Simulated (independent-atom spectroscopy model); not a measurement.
Dy₂Hf₂O₇: ion backscattering

Material: Dy₂Hf₂O₇, density 9.328 g/cm³ (from a DFT-relaxed cell). Calculated for a thin film: kinematic factor at the mean atomic weight, Rutherford cross section in the laboratory frame with L'Ecuyer screening, area = atoms × cross section. Energy loss, isotope splitting and nuclear resonances are left out, resolution is ideal, and atoms about as light as the ion give no peak.

Conditions: 0.1 MeV ¹H ions, scattering angle 170°.

| energy (keV) | assignment | relative intensity | kinematic factor | cross section (b/sr) |
| --- | --- | --- | --- | --- |
| 77.9 | O | 5.0 | 0.7786 | 8.29 |
| 97.6 | Dy | 85.6 | 0.9757 | 498 |
| 97.8 | Hf | 100.0 | 0.9778 | 581 |

Task: How do the shares of the listed intensity compare with the atomic fractions?

Result: Hf: 52.5 % of the intensity, 18.2 % of the atoms; Dy: 44.9 % of the intensity, 18.2 % of the atoms; O: 2.6 % of the intensity, 63.6 % of the atoms. The Rutherford cross section grows roughly as Z².
